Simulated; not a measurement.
Monolayer Mo2CTe2 (M2XT2 MXene (hcp sites)-type, P-3m1 in the vacuum cell, 5 atoms) under equal strain ε along x and y, atoms relaxed, r²SCAN+D4 (plane waves, PAW). Strained cells keep size and symmetry, so buckling is not allowed; words on stability below refer to the unstrained layer.

| ε (%) | tension xx (N/m) |
|---|---|
| -4 | -13.95 |
| -2 | -6.21 |
| 0 | 0.00 |
| 2 | 5.04 |
| 4 | ? |

Q: Fit the shown tensions and predict the withheld one.

A: A parabola gives σ = 0.05 + 282.1ε + (-1688)ε² N/m, whose slope estimates C11 + C12. At ε = 0.04 that is 8.63 N/m. The run itself gave 8.98 N/m.

The layer was typed in or built on a layer type; whether it exists free-standing was not checked. Symmetry was held in the r²SCAN+D4 relaxation; its stability against distortions is not shown here. The run is not spin-polarised. Spin–orbit coupling is left out wherever it is not named.

Potentials: the later of the program's two PAW sets.
